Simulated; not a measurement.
A run. Input:

Input:
```yaml
crystal:
  lattice:
    - [3.89, 0.0, 0.0]
    - [0.0, 3.89, 0.0]
    - [0.0, 0.0, 3.89]
  atoms:
    - { symbol: Nb, position: [0.0, 0.0, 0.0] }
    - { symbol: Ir, position: [0.0, 0.5, 0.5] }
    - { symbol: Ir, position: [0.5, 0.0, 0.5] }
    - { symbol: Ir, position: [0.5, 0.5, 0.0] }
kpoints:
  mp_grid: { grid: [9, 9, 9] }
basis: { xc_grid: 2 }
hamiltonian:
  xc: pbesol
  pseudopotentials: { kind: paw }
scf:
  occupations: { method: gaussian, width: 0.1 }
relax:
  f_tol: 0.02
  max_steps: 150
  cell: {}
output: { eigenvalues: true }
```

Output (shortened):

```
Pseudopotential: Nb, paw, valence charge 13
Pseudopotential: Ir, paw, valence charge 17
Functional definition: PBEsol
Crystal: 4 atoms, lattice volume = 58.864 Å³
Basis set: ecut = 420 eV, 1189 PW (Γ), exchange–correlation on 54×54×54 points (8 copies of the dense FFT grid, shifted against one another)
Bands: 39, of which v1, the nominal top of the filled ones, is band 32 counted from 1 (31 counted from 0)
Symmetry: 48 space group operations
Space group: Pm-3m (ITA 221), of the structure as read, at distance tolerance 3.9e-5 Å
k-points: 35 of 729
SCF 1 converged in 6 iterations: F = -39895.049313 eV  dr2 = 1.14e-8
relax step   1: F+E_penalty+E_count = -39895.04931329 eV  Δ(F+E_penalty+E_count) = +0.000e0 eV  max|allowed force component| = 0.0 eV/Å  Δτ_max = 0.0000 Å  P = -2.242 GPa  Ω = 58.864 Å³  (6 SCF iters, dr2 threshold 1.00e-7 eV, accepted)
Crystal: 4 atoms, lattice volume = 57.619 Å³
Basis set: ecut = 420 eV, 1141 PW (Γ), exchange–correlation on 54×54×54 points (8 copies of the dense FFT grid, shifted against one another)
SCF 2 converged in 6 iterations: F = -39895.038574 eV  dr2 = 7.32e-10
relax step   2: F+E_penalty+E_count = -39895.03857355 eV  Δ(F+E_penalty+E_count) = +1.074e-2 eV  max|allowed force component| = 0.0 eV/Å  Δτ_max = 0.0000 Å  P = +5.271 GPa  Ω = 57.619 Å³  energy of the carried Pulay correction = +4.302e-4 eV  (6 SCF iters, …
Crystal: 4 atoms, lattice volume = 58.487 Å³
SCF 3 converged in 7 iterations: F = -39895.052170 eV  dr2 = 1.26e-11
relax step   3: F+E_penalty+E_count = -39895.05217004 eV  Δ(F+E_penalty+E_count) = -2.857e-3 eV  max|allowed force component| = 0.0 eV/Å  Δτ_max = 0.0000 Å  P = -0.063 GPa  Ω = 58.487 Å³  energy of the carried Pulay correction = +1.293e-4 eV  (7 SCF iters, accepted)
Crystal: 4 atoms, lattice volume = 58.476 Å³
SCF 4 converged in 7 iterations: F = -39895.052176 eV  dr2 = 3.68e-15
relax step   4: F+E_penalty+E_count = -39895.05217582 eV  Δ(F+E_penalty+E_count) = -5.780e-6 eV  max|allowed force component| = 0.0 eV/Å  Δτ_max = 0.0000 Å  P = +0.001 GPa  Ω = 58.476 Å³  energy of the carried Pulay correction = +1.331e-4 eV  (7 SCF iters, …
Crystal: 4 atoms, lattice volume = 58.476 Å³
SCF 5 converged in 8 iterations: F = -39895.052035 eV  dr2 = 1.49e-17
relax step   5: F+E_penalty+E_count = -39895.05203460 eV  Δ(F+E_penalty+E_count) = +1.412e-4 eV  max|allowed force component| = 0.0 eV/Å  Δτ_max = 0.0000 Å  P = +0.004 GPa  Ω = 58.476 Å³  stress off target by 4.38e-3 GPa  SCF on the basis re-selected at this …
SCF converged after 8 iterations
Stability not checked: this state was not tested for a lower state beside it, because too few of the mixer's solves of this state at the end of the SCF gave a …
Free energy (F): -39895.052035 eV
Harris-Foulkes:  -39895.052035 eV  (|F-HF|=7.28e-12)
Internal energy: -39895.044999 eV  (E = F + TS)
E sigma→0 (E₀):  -39895.048517 eV
Entropy (-TS):   -0.007036 eV (-1.759 meV/atom)
Fermi energy:    24.106217 eV
--- Per-component energies (eV) ---
  E_band       = -317.330390
  E_kinetic    = 2266.455053
  E_local      = -3976.973580  (includes V_loc(G=0)·N_el)
  E_nonlocal   = 346.502821
  E_hartree    = 1486.628844
  E_xc         = -976.415718
  E_vxc        = -1114.789605  (∫ρ·V_xc dr)
  E_paw        = -30283.297912  (= ΣΔE_a)
  E_vpaw       = -811.782933  (= ΣTr[D̂ρ^β])
  E_aug_tail   = 0.000167  (compensation charges beyond the density's cutoff)
  E_ewald      = -8758.929237
  E_core_change = 0.984563  (= ΣΔE_core)
  E_smearing   = -0.007036  (= −TS)
  E_closure    = 0.000000  (closes the sum)
  Σ components = -39895.052035   (vs F -39895.052035, Δ=0.00e0)
--- Forces (eV/Å), atoms counted from 1 ---
  atom   1  Nb     0.00000000     0.00000000     0.00000000
  atom   2  Ir     0.00000000     0.00000000     0.00000000
  atom   3  Ir     0.00000000     0.00000000     0.00000000
  atom   4  Ir     0.00000000     0.00000000     0.00000000
  max |Σ_I F_I| component: 0.0 eV/Å
--- Stress (GPa, compression-positive) ---
        0.004381       0.000000       0.000000
        0.000000       0.004381       0.000000
        0.000000       0.000000       0.004381
  P = ⅓ Tr σ = 0.0044 GPa (0.044 kbar)
--- Band table (eV; the first three rows and the last of 35) ---
  k-point 0: bands = ["-68.3117", "-68.2548", "-68.2548", "-31.1950", "-25.3900", "-25.3900", "-25.3900", "-25.1017", "-25.1017", "-25.1017", "-24.9084", "-24.9084", "-24.9084", "-7.2936", "-7.2936", "-7.2936", "14.1628", "16.9278", "16.9278", "17.1653", …
  k-point 1: bands = ["-68.3102", "-68.2563", "-68.2548", "-31.1957", "-25.3817", "-25.3817", "-25.3756", "-25.1041", "-25.1041", "-25.1024", "-24.9229", "-24.9145", "-24.9145", "-7.3045", "-7.2959", "-7.2959", "14.3459", "17.0343", "17.0780", "17.2848", …
  k-point 2: bands = ["-68.3059", "-68.2606", "-68.2548", "-31.1973", "-25.3587", "-25.3587", "-25.3343", "-25.1121", "-25.1121", "-25.1044", "-24.9645", "-24.9299", "-24.9299", "-7.3322", "-7.3017", "-7.3017", "14.8742", "17.2985", "17.5059", "17.6276", …
  k-point 34: bands = ["-68.2747", "-68.2730", "-68.2730", "-31.1903", "-25.5156", "-25.3497", "-25.3497", "-25.3495", "-24.9457", "-24.9457", "-24.9419", "-24.9234", "-24.9234", "-7.3285", "-7.3243", "-7.3243", "16.7484", "16.8382", "16.8382", "17.7155", …
--- Relaxed structure (4 steps of the walk, 3 accepted, 1 SCFs on fresh bases) ---
  F+E_penalty+E_count = -39895.05203460 eV   max|allowed force component| = 0.0 eV/Å   (the final SCF, on the basis selected at the relaxed cell)
  cell:  # Å, volume = 58.4761 Å³
    - [3.881438678709825, 0.0, 0.0]
    - [0.0, 3.881438678709825, 0.0]
    - [0.0, 0.0, 3.881438678709825]
  atoms:
    - { symbol: Nb, position: [-1.2752316971545282e-48, -2.69704175030383e-48, -4.983664103822295e-48] }
    - { symbol: Ir, position: [-1.4641405081885048e-47, 0.5, 0.5] }
    - { symbol: Ir, position: [0.5, 6.684584539940581e-48, 0.5] }
    - { symbol: Ir, position: [0.5, 0.5, 4.116057653541981e-49] }
```

Cost: very roughly 20 core-seconds on shared cores.

The workflow started from an entry of the Crystallography Open Database (COD). Whether it is the stable phase at ambient conditions was not checked. Symmetry was held in the PBEsol relaxation; its stability against distortions is not shown here. The run is not spin-polarised. Scalar-relativistic: spin–orbit coupling is off unless named, which matters more the heavier the elements.

Potentials: the later of the program's two PAW sets.

The program is a plane-wave DFT code.
